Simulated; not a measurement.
A starting guess for Cu:

```
CELL_PARAMETERS angstrom
      0.00000     1.80746     1.80746
      1.80746     0.00000     1.80746
      1.80746     1.80746     0.00000
ATOMIC_POSITIONS crystal
  Cu 0.00000 0.00000 0.00000
```

**Question.** What pressure does the unnamed program at the PBE+D3(BJ) level (PAW) find here?

**Answer.** -6.4 GPa.

**Question.** Cell and atoms are relaxed under the start's symmetry. What changes?

**Answer.** The volume shrinks by 4.2 % and the energy changes by -10 meV/atom; space group Fm-3m. Structure at the end of this first relaxation, on a 16×16×16 k-mesh:
```
CELL_PARAMETERS angstrom
      0.00000     1.78209     1.78209
      1.78209     0.00000     1.78209
      1.78209     1.78209     0.00000
ATOMIC_POSITIONS crystal
  Cu 0.00000 0.00000 0.00000
```

The PBE+D3(BJ) relaxation kept the symmetry of its start. The run is not spin-polarised. The pairwise dispersion correction was not fitted to metals.

Potentials: the later of the program's two PAW sets.
